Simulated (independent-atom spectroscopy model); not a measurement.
X-ray reflectivity of GaN / Cu / Si

Simulated: specular X-ray reflectivity by Parratt recursion with Névot-Croce roughness and Henke factors; no beam divergence or background; θ is the grazing angle of incidence, not 2θ. Photon energy 8047.8 eV; layers from the top.

| layer | density (g/cm³) | thickness (nm) | roughness of its top (nm) |
| --- | --- | --- | --- |
| GaN | 5.3 | 4.3 | 0.69 |
| Cu | 8.18 | 6.68 | 0.96 |
| Si | 2.33 | substrate | 0.55 |

```tsv
θ (°)	log₁₀ R
0.1	-0.01
0.15	-0.01
0.2	-0.01
0.25	-0.04
0.3	-0.10
0.35	-0.22
0.4	-0.45
0.45	-0.86
0.5	-1.52
0.55	-2.31
0.6	-2.23
0.65	-2.09
0.7	-2.18
0.75	-2.46
0.8	-3.03
0.85	-4.81
0.9	-3.52
0.95	-3.02
1	-2.87
1.05	-2.89
1.1	-3.04
1.15	-3.33
1.2	-3.83
1.25	-4.88
1.3	-4.79
1.35	-4.16
1.4	-3.97
1.45	-3.99
1.5	-4.15
1.55	-4.47
1.6	-5.00
1.65	-5.43
1.7	-5.05
1.75	-4.79
1.8	-4.72
1.85	-4.79
1.9	-4.98
1.95	-5.32
2	-5.84
2.05	-6.18
2.1	-5.85
2.15	-5.63
2.2	-5.58
2.25	-5.65
2.3	-5.83
2.35	-6.13
2.4	-6.51
2.45	-6.71
2.5	-6.59
2.55	-6.48
```

The reflectivity stays below one half from 0.4° on. Away from its ends the grid shows 6 minima deeper than 0.02 in log₁₀ R, and log₁₀ R is -6.5 at 2.55°.
